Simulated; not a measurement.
CdS (wurtzite, space group No. 186) under volume change, plane-wave PAW PBE, shape and atoms relaxed at each volume.

```
V (Å³/atom)  E − E(relaxed) (meV/atom)  P (GPa)  gap on the k-mesh (eV)
-----------  -------------------------  -------  ----------------------
23.693                               ?        ?                       ?
24.475                            17.5     3.79                    1.26
25.256                               ?        ?                       ?
26.037                             0.0     0.00                    1.11
26.818                             3.7    -1.47                    1.04
27.599                            14.0    -2.72                    0.97
28.380                            29.9    -3.77                    0.91
```

**Question.** What belongs in the gaps?

**Answer.** 
- 23.693, E − E(relaxed) (meV/atom): 41.7
- 23.693, P (GPa): 6.23
- 23.693, gap on the k-mesh (eV): 1.33
- 25.256, E − E(relaxed) (meV/atom): 4.1
- 25.256, P (GPa): 1.74
- 25.256, gap on the k-mesh (eV): 1.18

**Question.** What does a third-order Birch–Murnaghan fit give for V₀, B₀ and B′?

**Answer.** V₀ = 26.04 Å³/atom, B₀ = 53.2 GPa, B′ = 4.6.

**Question.** How does the gap respond to pressure near equilibrium?

**Answer.** dE_g/d ln V ≈ -2.4 eV, so dE_g/dP = −(dE_g/d ln V)/B₀ ≈ 44 meV/GPa (for the gap sampled on this mesh).

Space group P6_3mc (wurtzite). Symmetry was held in the PBE relaxation. Spin–orbit coupling is left out wherever it is not named.

Potentials: the later of the program's two PAW sets.
